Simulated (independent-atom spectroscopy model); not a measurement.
## X-ray reflectivity of InSb / GaN

Simulated: specular X-ray reflectivity by Parratt recursion with Névot-Croce roughness and Henke factors; no beam divergence or background; θ is the grazing angle of incidence, not 2θ. Photon energy 8047.8 eV; layers from the top.

```csv
layer,density (g/cm³),thickness (nm),roughness of its top (nm)
InSb,5.48,6.55,0.46
GaN,6.15,substrate,0.32
```

| θ (°) | log₁₀ R |
| --- | --- |
| 0.1 | -0.03 |
| 0.15 | -0.05 |
| 0.2 | -0.07 |
| 0.25 | -0.10 |
| 0.3 | -0.16 |
| 0.35 | -0.88 |
| 0.4 | -1.56 |
| 0.45 | -1.81 |
| 0.5 | -1.93 |
| 0.55 | -2.04 |
| 0.6 | -2.15 |
| 0.65 | -2.28 |
| 0.7 | -2.43 |
| 0.75 | -2.60 |
| 0.8 | -2.79 |
| 0.85 | -3.00 |
| 0.9 | -3.21 |
| 0.95 | -3.41 |
| 1 | -3.55 |
| 1.05 | -3.63 |
| 1.1 | -3.66 |
| 1.15 | -3.67 |
| 1.2 | -3.69 |
| 1.25 | -3.73 |
| 1.3 | -3.79 |
| 1.35 | -3.88 |
| 1.4 | -4.00 |
| 1.45 | -4.14 |
| 1.5 | -4.31 |
| 1.55 | -4.50 |
| 1.6 | -4.68 |
| 1.65 | -4.81 |
| 1.7 | -4.87 |
| 1.75 | -4.86 |
| 1.8 | -4.84 |
| 1.85 | -4.82 |
| 1.9 | -4.83 |
| 1.95 | -4.87 |
| 2 | -4.94 |
| 2.05 | -5.04 |
| 2.1 | -5.18 |
| 2.15 | -5.35 |
| 2.2 | -5.55 |
| 2.25 | -5.77 |
| 2.3 | -5.96 |
| 2.35 | -6.04 |
| 2.4 | -6.00 |
| 2.45 | -5.93 |
| 2.5 | -5.87 |
| 2.55 | -5.85 |

The reflectivity stays below one half from 0.35° on. Away from its ends the grid shows 2 minima deeper than 0.02 in log₁₀ R, and log₁₀ R is -5.9 at 2.55°.
